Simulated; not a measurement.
# How far is this NiRu from the hull?

The calculation used DFT PBE, scalar-relativistic, plane waves, PAW. Settings: cutoff 420 eV, Γ-centred meshes spaced at most about 0.3 Å⁻¹, and about 0.25 Å⁻¹ or finer for metals (2π included), Gaussian smearing. No spin polarisation.

The zero of energy is the elements' standard structures at the same level; no fitted shifts are applied.

Temperature and zero-point effects are left out. Spin polarisation was left out, though Ni can carry moments; a magnetic state may lie lower.

The competitors are the elements and 2 reference phases of this chemical system (from databases or known types: Ni4Ru, NiRu), relaxed at the same level; other known phases may be missing.

The candidate was reached from: CuAu (L1_0) type (P4/mmm).

```
Ni Ru
1.0
     2.59479    0.00000    0.00000
     0.00000    2.59479    0.00000
     0.00000    0.00000    3.68216
Ni Ru
1 1
Direct
  0.50000 0.50000 0.50000
  0.00000 0.00000 0.00000
```

**Question.** Where does it stand against these competitors?

**Answer.** Not stable. Its formation energy is 0.160 eV/atom. The lowest competing mixture at this composition is this:

```tsv
phase	space group	source	share of atoms	ΔE_f (eV/atom)
Ni	-	element	0.5000	-0.0004
Ru	-	element	0.5000	0.000
```

The lowest database cell of Ni (-0.0004) lies slightly below the reference, hence the non-zero entry.

The mixture lies at 0.000 eV/atom, and the candidate lies 160 meV/atom above it. The candidate matches no cell in the subsets of the Crystallography Open Database and the Materials Project at hand. It is metastable at best. Whether it is a true minimum wasn't tested by phonons. It has the CuAu (L1_0) type.
